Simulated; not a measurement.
With plane-wave PAW PBEsol, WS2 in the monoclinic phase (C2/m; S on 4i, S on 4i, W on 4i) relaxes to a = 13.033 Å, b = 3.186 Å, c = 5.678 Å, β = 112.5°. S on 4i has 3 nearest neighbours from 2.45 Å (trigonal pyramidal); S on 4i has 3 nearest neighbours from 2.38 Å (trigonal pyramidal). Its formation energy from the elements is -0.72 eV/atom, with no fitted shifts.

Electronic character: metallic (no gap). The magnetic state found is non-magnetic (starting moments vanished).

The start of the workflow was typed in or built on a structure type; neither database checked (COD, Materials Project) lists it. It is not the phase usual at ambient conditions (space group No. 194). The PBEsol relaxation kept the symmetry of its start; whether a distortion lowers the energy is not shown. The workflow began spin-polarised and lost its moments. A crystal of weakly bound layers computed without a dispersion correction: the cell and the soft elastic constants depend strongly on that. The references are the lowest solids computed at this level, not always the standard phases. Scalar-relativistic: spin–orbit coupling is off unless named, which matters more the heavier the elements.

Potentials: the earlier of the program's two PAW sets. The files were generated under PBE; for other functionals the program regenerates the frozen cores, and for LDA and PBEsol the local potential too.
